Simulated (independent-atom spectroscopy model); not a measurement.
**X-ray reflectivity of C / TiSi₂ / CeO₂ / GaAs**

Model calculation of the specular X-ray reflectivity by Parratt recursion with Névot-Croce roughness and Henke factors; no beam divergence or background; θ is the grazing angle of incidence, not 2θ. Photon energy 6930.3 eV; layers from the top.

```csv
layer,density (g/cm³),thickness (nm),roughness of its top (nm)
C,2.02,26.6,0.95
TiSi₂,3.9,11.5,0.95
CeO₂,6.41,54.4,0.98
GaAs,5.32,substrate,0.62
```

(θ (°), log₁₀ R): (0.060, 0.00), (0.070, 0.00), (0.080, 0.00), (0.090, 0.00), (0.100, 0.00), (0.110, 0.00), (0.120, 0.00), (0.130, 0.00), (0.140, 0.00), (0.150, 0.00), (0.160, 0.00), (0.170, 0.00), (0.180, 0.00), (0.190, 0.00), (0.200, 0.00), (0.210, 0.00), (0.220, -0.01), (0.230, -0.01), (0.240, -0.01), (0.250, -0.02), (0.260, -0.04), (0.270, -0.11), (0.280, -0.21), (0.290, -0.19), (0.300, -0.15), (0.310, -0.14), (0.320, -0.15), (0.330, -0.18), (0.340, -0.26), (0.350, -0.41), (0.360, -0.65), (0.370, -0.91), (0.380, -1.05), (0.390, -1.12), (0.400, -1.25), (0.410, -1.49), (0.420, -1.90), (0.430, -2.54), (0.440, -2.65), (0.450, -2.09), (0.460, -1.78), (0.470, -1.64), (0.480, -1.60), (0.490, -1.61), (0.500, -1.66), (0.510, -1.76), (0.520, -1.95), (0.530, -2.22), (0.540, -2.50), (0.550, -2.63), (0.560, -2.49), (0.570, -2.27), (0.580, -2.12), (0.590, -2.04), (0.600, -2.04), (0.610, -2.05), (0.620, -2.08), (0.630, -2.12), (0.640, -2.22), (0.650, -2.42)

The reflectivity stays below one half from 0.35° on. Away from its ends the grid shows 3 minima deeper than 0.02 in log₁₀ R, and log₁₀ R is -2.4 at 0.65°.
